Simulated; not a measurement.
With the unnamed program at the PBE level (PAW), GeMo₂N in the hexagonal phase (P6_3/mmc; Ge on 2d, Mo on 4f, N on 2a) relaxes to a = 3.212 Å, c = 12.112 Å. N has 6 nearest neighbours from 2.12 Å (octahedral). Its formation energy from the elements is -0.076 eV/atom, with no fitted shifts.

Electronic character: metallic (no gap). Gap from PBE with spin–orbit coupling: none (metallic). The magnetic state found is non-magnetic (starting moments vanished).

The bulk modulus is 197 GPa.

The start of the workflow was typed in or built on a structure type; neither database checked (COD, Materials Project) lists it. Its standing as an ambient phase is unchecked. The PBE relaxation kept the symmetry of its start; its stability against distortions is not shown here. The workflow began spin-polarised and lost its moments. The volume moved by 18 % from the start of the relaxation. The references are the lowest solids computed at this level, not always the standard phases (solids in place of the gases). Spin–orbit coupling is left out wherever it is not named.

Potentials: the earlier of the program's two PAW sets.
